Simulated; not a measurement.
A relaxation computed with an electronic-structure code, from input to last step.

```yaml
crystal:
  lattice:
    - [6.4175160967, -2.6928685542, 0.0]
    - [6.4175160967, 2.6928685542, 0.0]
    - [0.0, 0.0, 5.385747723]
  atoms:
    - { symbol: "Y", position: [0.9049849322, 0.404949098, 0.75] }
    - { symbol: "Y", position: [0.595050902, 0.0950150678, 0.75] }
    - { symbol: "Y", position: [0.404949098, 0.9049849322, 0.25] }
    - { symbol: "Y", position: [0.0950150678, 0.595050902, 0.25] }
    - { symbol: Mg, position: [0.2499911892, 0.7500088108, 0.75] }
    - { symbol: Mg, position: [0.7500088108, 0.2499911892, 0.25] }
basis:
  ecutwfc: 420
kpoints:
  mp_grid: { grid: [8, 8, 8] }
hamiltonian:
  xc: pbe
scf:
  occupations: { method: gaussian, width: 0.1 }
output:
  forces: true
  stress: true
  eigenvalues: true
relax:
  adjacent_minimum: "off"
  f_tol: 0.01
  max_steps: 30
  cell: { stress_tol: 0.1, fix: [volume] }
```

```bash
dft run input.yaml --threads 1 --pin off --max-ram 2560MiB --backend cpu --events-out ev --progress --plain --runs-dir out
```

Method: DFT PBE, scalar-relativistic, plane waves, PAW.

The volume is held at 1.06 times that of the relaxed cell.

Of 4 frames 3 are shown, positions in Å and forces in eV/Å; the SCF threshold varies from step to step. Steps run on the plane waves of an earlier cell, with a Pulay correction in the pressure. The basis is chosen afresh for the last frame, the zero of the energies, and at times for earlier ones too; energy and pressure step there, also at an unchanged geometry.

```xyz
6
Lattice="6.4175 -2.6929 0.0000 6.4175 2.6929 0.0000 0.0000 0.0000 5.3857" Properties=species:S:1:pos:R:3:forces:R:3 pbc="T T T" step=1 free_energy_over_end_meV_per_atom=0.16 pressure_GPa=-2.14
Y     8.4065   -1.3465    4.0393   -0.0029    0.0004    0.0000
Y     4.4285   -1.3465    4.0393    0.0029    0.0004    0.0000
Y     8.4065    1.3465    1.3464   -0.0029   -0.0004    0.0000
Y     4.4285    1.3465    1.3464    0.0029   -0.0004    0.0000
Mg    6.4175    1.3465    4.0393    0.0000   -0.0004    0.0000
Mg    6.4175   -1.3465    1.3464    0.0000    0.0004    0.0000
6
Lattice="6.4341 -2.6894 0.0000 6.4341 2.6894 0.0000 0.0000 0.0000 5.3788" Properties=species:S:1:pos:R:3:forces:R:3 pbc="T T T" step=2 free_energy_over_end_meV_per_atom=0.08 pressure_GPa=-2.13
Y     8.4272   -1.3447    4.0341    0.0042   -0.0001    0.0000
Y     4.4409   -1.3447    4.0341   -0.0042   -0.0001    0.0000
Y     8.4272    1.3447    1.3447    0.0042    0.0001    0.0000
Y     4.4409    1.3447    1.3447   -0.0042    0.0001    0.0000
Mg    6.4341    1.3447    4.0341    0.0000    0.0000    0.0000
Mg    6.4341   -1.3447    1.3447    0.0000    0.0000    0.0000
6
Lattice="6.4738 -2.6811 0.0000 6.4738 2.6811 0.0000 0.0000 0.0000 5.3622" Properties=species:S:1:pos:R:3:forces:R:3 pbc="T T T" step=4 free_energy_over_end_meV_per_atom=0.00 pressure_GPa=-2.11
Y     8.4847   -1.3408    4.0217   -0.0005    0.0007    0.0000
Y     4.4630   -1.3408    4.0217    0.0005    0.0007    0.0000
Y     8.4847    1.3408    1.3406   -0.0005   -0.0007    0.0000
Y     4.4630    1.3408    1.3406    0.0005   -0.0007    0.0000
Mg    6.4738    1.3403    4.0217    0.0000    0.0001    0.0000
Mg    6.4738   -1.3403    1.3406    0.0000   -0.0001    0.0000
```

The run took 2.5 min on 1 thread of Arm Neoverse V1 (shared host), peak memory 0.78 GiB.